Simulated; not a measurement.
Te (diamond, Fd-3m) is relaxed with the unnamed program at the PBEsol level (PAW). What lattice parameters of the conventional cell result?

a = 7.057 Å.

Is it a metal or does it have a gap at this level?

No gap at this level.

The start of the workflow was typed in or built on a structure type; neither database checked (COD, Materials Project) lists it. It is not the phase usual at ambient conditions (space group No. 152). The cell was relaxed with PBEsol under the symmetry of its start; its stability against distortions is not shown here. Spin–orbit coupling is left out wherever it is not named.

Potentials: the earlier of the program's two PAW sets. The files were generated under PBE; for other functionals the program regenerates the frozen cores, and for LDA and PBEsol the local potential too.
